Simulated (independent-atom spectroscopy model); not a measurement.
# CaNd₃Cr₄O₁₆: ion backscattering

Material: CaNd₃Cr₄O₁₆, density 4.408 g/cm³ (from a DFT-relaxed cell). Simulated ion backscattering from a thin film (Rutherford cross sections with L'Ecuyer screening, mean atomic weights, no energy loss or resonances); ideal resolution, and atoms about as light as the ion give no peak.

Input settings:

```yaml
task: "rbs"
elements: ["Ca", "Nd", "Cr", "O"]
counts: [1, 3, 4, 16]
density: 4.408   # g/cm^3
ion: "H"
ion_energy: 0.1   # MeV
scattering_angle: 165   # deg
```

Conditions: 0.1 MeV ¹H ions, scattering angle 165°.

| energy (keV) | assignment | relative intensity | kinematic factor | cross section (b/sr) |
| --- | --- | --- | --- | --- |
| 78.0 | O | 10.6 | 0.7805 | 8.45 |
| 90.6 | Ca | 4.1 | 0.9059 | 52.1 |
| 92.7 | Cr | 23.3 | 0.9267 | 74.5 |
| 97.3 | Nd | 100.0 | 0.9729 | 427 |

Q: How do the shares of the listed intensity compare with the atomic fractions?

A: Nd: 72.5 % of the intensity, 12.5 % of the atoms; Cr: 16.9 % of the intensity, 16.7 % of the atoms; O: 7.7 % of the intensity, 66.7 % of the atoms; Ca: 3.0 % of the intensity, 4.2 % of the atoms. The Rutherford cross section grows roughly as Z².
